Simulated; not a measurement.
# AcI (space group P6_3/mmc, from a cell of LaI)

Level of theory: DFT, PBEsol, scalar-relativistic, no spin polarisation; plane waves to 600 eV with PAW datasets, Γ-centred 10×10×4 mesh, 0.05 eV Gaussian smearing; PAW files: the program's generated set soft_2.

```
Ac I
1.0
     3.98755    0.00000    0.00000
    -1.99378    3.45332    0.00000
     0.00000    0.00000   10.20661
Ac I
2 2
Direct
  0.00000 0.00000 0.00000
  0.00000 0.00000 0.50000
  0.33333 0.66667 0.25000
  0.66667 0.33333 0.75000
```

The start was a prototype's sites filled with these elements, not a measured cell.

Cell and atoms are those of this level's equilibrium.

Path: Γ–M–K–Γ–A–L–H–A | L–M | H–K, with Γ = (0.000, 0.000, 0.000), M = (0.500, 0.000, 0.000), K = (0.333, 0.333, 0.000), A = (0.000, 0.000, 0.500), L = (0.500, 0.000, 0.500), H = (0.333, 0.333, 0.500) in reciprocal vectors of the calculation's cell.

Q: Is it a metal or an insulator, and if it has a gap, where are the band edges on this path?

A: A metal: bands cross the Fermi level.

Bands as a text map, energy in eV from the Fermi level (dashes), each leg drawn with the same width:
```
  2.86 | *     *  ***********  ****  ***  *     *      **   ******* *  ****
  2.57 |*** *   ** ******* ***********  ******   **   * ****       ****   *
  2.29 |  **  **  *  ** ****            *     ***  ****     ***  ** *******
  2.00 |  * *    ** *  *  **           *   *           *  ** ****    *  *  
  1.71 | *** ****  *    *****    *** ****** ****     ****  ** *****   **   
  1.43 |*************  ** ** **********         **      **   *   **  ****  
  1.14 | *  *    **  **  *  *   ****         **   ***       **  *  **    **
  0.86 |**      ** *  *     *****    *   ****  *** *    * *******   *******
  0.57 |* ** ***    *  *   ***        * *                        **        
  0.29 |   **        * *  **           *            *  *                   
  0.00 |------------*-*****----------------------***-**------------********
 -0.29 |  *          * *** *                    *   *                      
 -0.57 |** *       **    *  ***                *     *                     
 -0.86 |    *      *           **             *       *                    
 -1.14 |     *    *       *      **    **    *         *                   
 -1.43 |    *** **                 * **  ****           * *****            
 -1.71 |   *  ***                  **                    *     ****        
 -2.00 |  *                *      *                                        
 -2.29 |                        **                                         
 -2.57 |**                  ****                                           
 -2.86 |                                                                   
 -3.14 |                                                                   
 -3.43 |***                 *********                    *                 
 -3.71 |*****              ********  ***               **                  
 -4.00 |   * ****         * *           **            *      ******        
 -4.29 |  * **   *         *          *   ***        * *  *****            
 -4.57 |      *****      * *           *     **     *          ****        
 -4.86 |** * **  ****  ** * ****               **  *  *       **           
        Γ      M      K      Γ      A      L      H      AL       MH      K
```

A formal count (Ac³⁺, I⁻) leaves 2 electrons a formula unit beyond the anions' closed shells. They go into the bands above the anion p states, which fits the metal found.

These numbers lack spin–orbit coupling.

The PBEsol single point behind this (4 atoms in its input) took 39 s of wall time on 4 threads of Arm Neoverse V2. The command was `dft run input.yaml --threads 4 --pin off --max-ram 4096MiB --backend cpu --events-out ev --progress --plain --runs-dir out`. The host was shared, and the program was a development build.
